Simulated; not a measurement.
A run. Input:

Input:
```yaml
crystal:
  lattice:
    - [3.0244581627, 0.0, 0.0]
    - [-1.5122290814, 2.6192576016, 0.0]
    - [0.0, 0.0, 3.2234119975]
  atoms:
    - { symbol: Ti, position: [0.0, 0.0, 0.0] }
    - { symbol: B, position: [0.3333333333, 0.6666666667, 0.5] }
    - { symbol: B, position: [0.6666666667, 0.3333333333, 0.5] }
kpoints:
  mp_grid: { grid: [15, 15, 13] }
  band_path:
    path:
      - [[0.0, 0.0, 0.0], [0.5, 0.0, 0.0], [0.3333333333, 0.3333333333, 0.0], [0.0, 0.0, 0.0], [0.0, 0.0, 0.5], [0.5, 0.0, 0.5], [0.3333333333, 0.3333333333, 0.5], [0.0, 0.0, 0.5]]  # Γ-M-K-Γ-A-L-H-A
      - [[0.5, 0.0, 0.5], [0.5, 0.0, 0.0]]  # L-M
      - [[0.3333333333, 0.3333333333, 0.5], [0.3333333333, 0.3333333333, 0.0]]  # H-K
    npoints: 12
hamiltonian:
  xc: r2scan
  pseudopotentials: { kind: paw }
scf:
  n_extra_bands: 8
  convergence: { dr2_threshold: 0.0000000001 }
  occupations: { method: gaussian, width: 0.05 }
checkpoint: { write: metal.run }
output:
  forces: true
  stress: true
  eigenvalues: true
  cutoff_correction: 700 eV
  dos:
    e_range: [-15.0, 12.0]
    de: 0.05
    nscf_kmesh: { grid: [24, 24, 19] }
    projected: { site_lists: { cell: [B, Ti] } }
```

Output (shortened):

```
Pseudopotential: Ti, paw, valence charge 12
Pseudopotential: B, paw, valence charge 3
Functional definition: r2SCAN
Crystal: 3 atoms, lattice volume = 25.535 Å³
Basis set: ecut = 500 eV, 647 PW (Γ), exchange–correlation on 96×96×96 points (64 copies of the dense FFT grid, shifted against one another)
Bands: 17, of which v1, the nominal top of the filled ones, is band 9 counted from 1 (8 counted from 0)
Symmetry: 24 space group operations
Space group: P6/mmm (ITA 191), of the structure as read, at distance tolerance 2.9e-5 Å
k-points: 189 of 2925
SCF iter   1: F=—  HF=-2820.777632 eV  |F-HF|=—  |Δ(HF+E_count)|=         —  Δρ=1.37e-2  dr2=4.70e-2  dr2_τ=2.96e-1  ethr=1.77e-3  ⟨swp⟩=5.1  Hψ=14359  notcnv=0  defer=55
preconditioner: auto → none
SCF iter   2: F=—  HF=-2820.847428 eV  |F-HF|=—  |Δ(HF+E_count)|=   6.98e-2  Δρ=1.00e-2  dr2=3.39e-2  dr2_τ=2.83e-3  ethr=2.61e-4  ⟨swp⟩=2.6  Hψ=7311  notcnv=0  defer=529
SCF iter   3: F=—  HF=-2820.840020 eV  |F-HF|=—  |Δ(HF+E_count)|=   7.41e-3  Δρ=3.16e-3  dr2=1.19e-3  dr2_τ=6.47e-5  ethr=1.89e-4  ⟨swp⟩=3.1  Hψ=4908  notcnv=0  defer=529
SCF iter   4: F=—  HF=-2820.840478 eV  |F-HF|=—  |Δ(HF+E_count)|=   4.58e-4  Δρ=6.43e-4  dr2=4.75e-5  dr2_τ=1.67e-5  ethr=6.61e-6  ⟨swp⟩=2.1  Hψ=4878  notcnv=0  defer=529
SCF iter   5: F=—  HF=-2820.840509 eV  |F-HF|=—  |Δ(HF+E_count)|=   3.04e-5  Δρ=1.48e-4  dr2=2.03e-6  dr2_τ=2.95e-7  ethr=2.64e-7  ⟨swp⟩=2.3  Hψ=3728  notcnv=0  defer=529
SCF iter   6: F=—  HF=-2820.840513 eV  |F-HF|=—  |Δ(HF+E_count)|=   4.14e-6  Δρ=1.35e-5  dr2=4.53e-8  dr2_τ=1.64e-9  ethr=1.13e-8  ⟨swp⟩=2.0  Hψ=4175  notcnv=0  defer=529
SCF iter   7: F=—  HF=-2820.840513 eV  |F-HF|=—  |Δ(HF+E_count)|=   3.39e-8  Δρ=1.94e-6  dr2=6.01e-10  dr2_τ=3.70e-11  ethr=2.52e-10  ⟨swp⟩=2.0  Hψ=3676  notcnv=0  defer=529
SCF iter   8: F=-2820.840513 eV  HF=-2820.840513 eV  |F-HF|=7.73e-12  |Δ(HF+E_count)|=   1.32e-9  Δρ=3.69e-7  dr2=2.36e-11  dr2_τ=7.21e-13  ethr=1.00e-12  ⟨swp⟩=8.4  Hψ=13859  notcnv=0
SCF 1 converged in 8 iterations: F = -2820.840513 eV  dr2 = 2.36e-11
NSCF: frozen V_eff on 111 k-points
NSCF: frozen V_eff on 610 k-points
SCF converged after 8 iterations
Free energy (F): -2820.840513 eV
Harris-Foulkes:  -2820.840513 eV  (|F-HF|=7.73e-12)
Internal energy: -2820.840190 eV  (E = F + TS)
E sigma→0 (E₀):  -2820.840351 eV
Entropy (-TS):   -0.000323 eV (-0.108 meV/atom)
Estimated correction to a cutoff of 700 eV: -0.003259 eV
Fermi energy:    15.385868 eV
--- Per-component energies (eV) ---
  E_band       = -107.811222
  E_kinetic    = 376.250144
  E_local      = -781.347361  (includes V_loc(G=0)·N_el)
  E_nonlocal   = 27.684310
  E_hartree    = 331.096977
  E_xc         = -159.081708
  E_vxc        = -220.130622  (∫ρ·V_xc dr)
  E_paw        = -1216.789926  (= ΣΔE_a)
  E_vpaw       = -185.600806  (= ΣTr[D̂ρ^β])
  E_aug_tail   = 0.000092  (compensation charges beyond the density's cutoff)
  E_vtau       = 13.139173  (kinetic-family band-sum trace: ∫τ·v_τ [+ j·A + Jᵃ·Aᵃ] dr)
  E_ewald      = -1398.362377
  E_core_change = -0.290341  (= ΣΔE_core)
  E_smearing   = -0.000323  (= −TS)
  E_closure    =  0.000000  (closes the sum)
  Σ components = -2820.840513   (vs F -2820.840513, Δ=0.00e0)
  [band-id]    e_kinetic+e_local+e_nonlocal+2·e_hartree+e_vxc+e_vpaw+e_augmentation_tail+e_vtau = -107.811116   (vs E_band -107.811222, Δ=1.06e-4)
--- Forces (eV/Å), atoms counted from 1 ---
  atom   1  Ti     0.00000000     0.00000000     0.00000000
  atom   2  B      0.00000000     0.00000000     0.00000000
  atom   3  B      0.00000000     0.00000000     0.00000000
  max |Σ_I F_I| component: 1.85e-17 eV/Å
--- Stress (GPa, compression-positive) ---
       -0.020122       0.000000       0.000000
        0.000000      -0.020122       0.000000
        0.000000       0.000000      -0.014523
  P = ⅓ Tr σ = -0.0183 GPa (-0.183 kbar)
--- Band table (eV; the first three rows and the last of 189) ---
  k-point 0: bands = ["-44.0335", "-19.3321", "-19.0087", "-19.0087", "0.8339", "12.5919", "12.5919", "12.7768", "13.1620", "17.3751", "17.3751", "19.2397", "19.2397", "21.3470", "21.3470", "22.4690", "24.9189"]
  k-point 1: bands = ["-44.0326", "-19.3444", "-19.0077", "-19.0077", "0.9164", "11.8804", "12.6579", "12.6579", "13.9719", "17.1556", "17.1556", "19.0934", "19.0934", "21.6753", "21.6753", "22.4578", "25.1961"]
  k-point 2: bands = ["-44.0301", "-19.3784", "-19.0050", "-19.0050", "1.1565", "10.7701", "12.8540", "12.8540", "14.8465", "16.6643", "16.6643", "18.6813", "18.6813", "22.4265", "22.4827", "22.4827", "25.7037"]
  k-point 188: bands = ["-43.9540", "-19.4231", "-19.2758", "-19.2758", "6.1192", "6.1192", "9.1882", "11.9186", "11.9186", "18.0194", "19.6577", "19.6577", "20.1778", "20.1778", "22.8230", "27.3204", "27.3204"]
```

Cost: roughly 28 core-seconds on shared cores.

Symmetry was held in the r²SCAN relaxation. No spin polarisation was allowed.

Potentials: the later of the program's two PAW sets.

The program is a plane-wave DFT code.
